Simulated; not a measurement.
**CsCl-type CmZn**

Computed with an electronic-structure code (plane waves, PAW, 420 eV cutoff): PBEsol, scalar-relativistic, collinear spin, Γ-centred 10×10×10 mesh, 0.05 eV Gaussian smearing; PAW files: the program's generated set soft_2.

```
Cm Zn
1.0
     3.51631    0.00000    0.00000
     0.00000    3.51631    0.00000
     0.00000    0.00000    3.51631
Cm Zn
1 1
Cartesian
  0.0000 0.0000 0.0000
  1.7582 1.7582 1.7582
```

The start was a prototype's sites filled with these elements, not a measured cell.

Magnetic state: ferromagnetic, site spin moments Cm 6.76 μB.

Q: Which orbitals carry the states at the Fermi level, and how many states are there?

A: Within 0.1 eV of it: Cm 6d 64 %, Cm 5f 31 % (shares among the projected shells; no valence p shell of Cm is among them). The density of states at the Fermi level is about 1.9 states/eV per cell, averaged over 0.3 eV.

Density of states (tetrahedra, averaged over 0.3 eV; states/eV per cell of 2 atoms; energy in eV from the Fermi level; projections on Löwdin-orthogonalised atomic orbitals, summed over sites):

| E | total | Cm 5f up | Cm 5f down | Cm 6d up | Cm 6d down | Cm 7s |
| --- | --- | --- | --- | --- | --- | --- |
| -6.70 | 0.2 | 0.0 | 0.0 | 0.0 | 0.0 | 0.1 |
| -6.40 | 0.2 | 0.0 | 0.0 | 0.0 | 0.0 | 0.1 |
| -6.10 | 0.2 | 0.0 | 0.0 | 0.0 | 0.0 | 0.1 |
| -5.80 | 0.3 | 0.0 | 0.0 | 0.0 | 0.0 | 0.1 |
| -5.50 | 0.3 | 0.0 | 0.0 | 0.0 | 0.0 | 0.1 |
| -5.20 | 0.4 | 0.0 | 0.0 | 0.1 | 0.0 | 0.1 |
| -4.90 | 0.5 | 0.0 | 0.0 | 0.1 | 0.0 | 0.1 |
| -4.60 | 1.1 | 0.0 | 0.0 | 0.3 | 0.1 | 0.1 |
| -4.30 | 1.5 | 0.1 | 0.0 | 0.4 | 0.2 | 0.1 |
| -4.00 | 1.2 | 0.1 | 0.0 | 0.1 | 0.4 | 0.0 |
| -3.70 | 0.6 | 0.1 | 0.0 | 0.0 | 0.2 | 0.0 |
| -3.40 | 0.3 | 0.1 | 0.0 | 0.1 | 0.1 | 0.0 |
| -3.10 | 3.7 | 3.3 | 0.0 | 0.2 | 0.0 | 0.1 |
| -2.80 | 16.4 | 15.7 | 0.0 | 0.4 | 0.0 | 0.1 |
| -2.50 | 3.4 | 3.1 | 0.0 | 0.1 | 0.0 | 0.0 |
| -2.20 | 0.5 | 0.2 | 0.0 | 0.1 | 0.1 | 0.1 |
| -1.90 | 0.8 | 0.1 | 0.0 | 0.2 | 0.2 | 0.1 |
| -1.60 | 1.2 | 0.1 | 0.0 | 0.4 | 0.3 | 0.2 |
| -1.30 | 1.7 | 0.1 | 0.1 | 0.5 | 0.5 | 0.3 |
| -1.00 | 1.4 | 0.0 | 0.1 | 0.4 | 0.5 | 0.2 |
| -0.70 | 1.3 | 0.0 | 0.1 | 0.5 | 0.3 | 0.1 |
| -0.40 | 1.3 | 0.0 | 0.2 | 0.6 | 0.3 | 0.0 |
| -0.10 | 1.8 | 0.0 | 0.4 | 0.8 | 0.3 | 0.0 |
| 0.20 | 1.9 | 0.0 | 0.7 | 0.6 | 0.3 | 0.0 |
| 0.50 | 2.4 | 0.0 | 1.4 | 0.2 | 0.4 | 0.1 |
| 0.80 | 10.4 | 0.0 | 9.2 | 0.2 | 0.6 | 0.1 |
| 1.10 | 7.7 | 0.0 | 6.1 | 0.7 | 0.5 | 0.1 |
| 1.40 | 5.1 | 0.0 | 3.2 | 0.9 | 0.7 | 0.2 |
| 1.70 | 1.5 | 0.0 | 0.4 | 0.4 | 0.4 | 0.1 |
| 2.00 | 1.3 | 0.0 | 0.1 | 0.6 | 0.2 | 0.1 |
| 2.30 | 1.4 | 0.0 | 0.1 | 0.6 | 0.4 | 0.1 |
| 2.60 | 1.7 | 0.0 | 0.2 | 0.4 | 0.7 | 0.1 |
| 2.90 | 1.7 | 0.0 | 0.2 | 0.4 | 0.7 | 0.2 |
| 3.20 | 1.6 | 0.0 | 0.1 | 0.4 | 0.6 | 0.1 |
| 3.50 | 1.9 | 0.0 | 0.1 | 0.8 | 0.5 | 0.1 |
| 3.80 | 1.3 | 0.0 | 0.0 | 0.6 | 0.3 | 0.1 |
| 4.10 | 1.0 | 0.0 | 0.0 | 0.4 | 0.3 | 0.0 |

Without a U the 5f levels of Cm lie too near the Fermi level, so their share of the states there, and what hangs on it, is overstated. These numbers lack spin–orbit coupling. The run wasn't fully tested for a lower electronic state. Site moments are of spin, integrated over atomic spheres. Only parallel moments were tried, so the real magnetic order may be another.

Run time: the run behind this (2 atoms in its input, 2 SCF iterations) took 6.7 s on 4 threads (processor not recorded). The program was a development build.
